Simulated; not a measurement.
The relaxed structure here is a generated cell of BeAu: the first start was made by a random draw of sites in a space group, and the end was not matched to a known phase here, so it may be hypothetical.

One stationary structure of BeAu. These are PBE (plane waves to 420 eV, PAW, scalar-relativistic) values and carry that method's errors.

```
CELL_PARAMETERS angstrom
      3.08799     0.00000     0.00000
      0.00000     8.18271     0.00000
      0.00000     0.00000     4.21515
ATOMIC_POSITIONS crystal
  Au 0.00000 0.23899 0.91384
  Au 0.00000 0.76101 0.91384
  Au 0.50000 0.50000 0.19553
  Au 0.00000 0.00000 0.41475
  Be 0.50000 0.25101 0.46960
  Be 0.50000 0.74899 0.46960
  Be 0.50000 0.00000 0.92909
  Be 0.00000 0.50000 0.62681
```

Q: Find the space group and the Wyckoff positions (tolerance 0.01 Å).

A: Space group Pmm2 (No. 25); a = 3.0880 Å, b = 8.1827 Å, c = 4.2152 Å, α = β = γ = 90.00°

```tsv
atom	site	symmetry	x	y	z
Au	2g	m..	0.0000	0.2390	0.9138
Au	1d	mm2	0.5000	0.5000	0.1955
Au	1a	mm2	0.0000	0.0000	0.4147
Be	2h	m..	0.5000	0.2510	0.4696
Be	1c	mm2	0.5000	0.0000	0.9291
Be	1b	mm2	0.0000	0.5000	0.6268
```

Q: Give the shortest distances between elements (the closest pairs, up to four, under 3.6 Å).

A: Au–Be 2.34 Å; Be–Be 2.64 Å; Au–Au 2.87 Å.

Volume per atom: 13.31 Å³
Band gap: no gap (metallic)
Density of states at the Fermi level: about 0.19 states/eV/atom (0.05 eV Fermi–Dirac broadening, 15×6×11 k-mesh)

No spin polarisation in the result.

It was reached from a disturbed copy of a P4₂mc (No. 105) cell, against which it lies -0.08 eV/atom.
